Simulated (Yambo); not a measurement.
Yambo run on GeSi (wurtzite, space group P6_3mc, No. 186). The wavefunctions come from this Quantum ESPRESSO step (PBE, PseudoDojo stringent norm-conserving files, scalar-relativistic):

```
&CONTROL
  calculation = 'nscf'
  pseudo_dir = './pseudo'
  outdir = './out'
/
&SYSTEM
  ibrav = 0
  nat = 4
  ntyp = 2
  ecutwfc = 124.0
  ecutrho = 496.0
  occupations = 'fixed'
  force_symmorphic = .true.
  nbnd = 380
/
&ELECTRONS
  conv_thr = 4e-09
  diago_full_acc = .true.
  diago_thr_init = 1e-08
/
ATOMIC_SPECIES
Si 28.0850 Si.upf
Ge 72.6300 Ge.upf
CELL_PARAMETERS angstrom
  3.902383396828   0.000000000000   0.000000000000
 -1.951191698414   3.379563156960   0.000000000000
  0.000000000000   0.000000000000   6.434069920000
ATOMIC_POSITIONS crystal
Si   0.666666667000   0.333333333000   0.874703370100
Si   0.333333333667   0.666666666333   0.374703370100
Ge   0.666666667000   0.333333333000   0.500296629900
Ge   0.333333333667   0.666666666333   0.000296629900
K_POINTS automatic
3 3 2 0 0 0
```

Yambo input:

```
rim_cut
gw0
dyson
el_el_corr
HF_and_locXC
ppa
em1d
RandQpts= 1000000
RandGvec= 1 Ry
EXXRLvcs= 124 Ry
VXCRLvcs= 496 Ry
Chimod= "HARTREE"
% BndsRnXp
 9 | 379 |
%
NGsBlkXp= 15 Ry
% LongDrXp
 1.0 | 1.0 | 1.0 |
%
PPAPntXp= 27.2114 eV
% GbndRnge
 1 | 379 |
%
GTermKind= "BG"
DysSolver= "n"
ExtendOut
% QPkrange
 1 | 1 | 26 | 27 |
 2 | 2 | 26 | 27 |
 5 | 5 | 26 | 27 |
 6 | 6 | 26 | 27 |
%
```

k points by index: 1 = Γ, 2 = A, 5 = K, 6 = H.

Table of the .qp output:

```
#    K-point    Band    Eo [eV]    E [eV]    E-Eo [eV]    Vxc [eV]    Vnlxc [eV]    Sc|Eo [eV]    Sc|E [eV]    dSc/dw|Eo [eV]    Re(Z)    Im(Z)
#
    1    26    0.000000    -0.626946    -0.626946    -12.69861    -14.25701    0.760324    0.931454    -7.426655    0.785590    -0.001425
    1    27    0.453685    0.398151    -0.055534    -11.35118    -7.109408    -4.312197    -4.297304    -7.312679    0.788183    -0.001453
    2    26    -0.968957    -1.625121    -0.656163    -12.21395    -14.10896    1.055561    1.238847    -7.599964    0.781679    -0.001479
    2    27    1.250685    1.216934    -0.033751    -11.40831    -6.939629    -4.511606    -4.502433    -7.423176    0.785669    -0.001475
    5    26    -3.362648    -4.061916    -0.699269    -10.99939    -13.40121    1.501633    1.702560    -7.811979    0.776901    -0.006168
    5    27    1.095787    0.854837    -0.240950    -8.910708    -5.188218    -4.023770    -3.963439    -6.816669    0.799672    -0.001436
    6    26    -2.085876    -2.715033    -0.629157    -11.82530    -13.75250    1.119131    1.298045    -7.737311    0.778608    -0.001106
    6    27    1.417258    1.317547    -0.099711    -10.75266    -6.716727    -4.161857    -4.135645    -7.161584    0.791648    -0.001431
```
(The two width columns are left out.) Convergence of these settings isn't established.

Spin-orbit coupling is not included.

Geometry relaxed with PBEsol.

The structure is a Materials Project entry; no match was found in the copy of COD used, and its stability was not checked.
